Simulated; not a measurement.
A starting guess for AlCo:

```yaml
crystal:
  lattice:
    - [4.19596, 0.00000, 0.00000]
    - [0.00000, 2.77734, 0.00000]
    - [0.00000, 0.00000, 4.28313]
  atoms:
    - { symbol: Co, position: [0.25000, 0.00000, 0.81200], spin: 3.0 }
    - { symbol: Co, position: [0.75000, 0.00000, 0.18800], spin: 3.0 }
    - { symbol: Al, position: [0.25000, 0.50000, 0.31300] }
    - { symbol: Al, position: [0.75000, 0.50000, 0.68700] }
```

Problem. What pressure and largest force component does PBE in a plane-wave PAW code find here?

Solution. -7.9 GPa and 0.96 eV/Å.

Problem. Cell and atoms are relaxed under the start's symmetry. What changes?

Solution. The volume shrinks by 7.1 % and the energy changes by -159 meV/atom; space group Pm-3m (from Pmma). Structure at the end of this first relaxation, on an 8×12×8 k-mesh:
```yaml
crystal:
  lattice:
    - [4.03274, 0.00000, 0.00000]
    - [0.00000, 2.85244, 0.00000]
    - [0.00000, 0.00000, 4.03275]
  atoms:
    - { symbol: Co, position: [0.25000, 0.00000, 0.75000] }
    - { symbol: Co, position: [0.75000, 0.00000, 0.25000] }
    - { symbol: Al, position: [0.25000, 0.50000, 0.25000] }
    - { symbol: Al, position: [0.75000, 0.50000, 0.75000] }
```

The cell was relaxed with PBE under the symmetry of its start. The workflow began spin-polarised and lost its moments.

Potentials: the later of the program's two PAW sets.
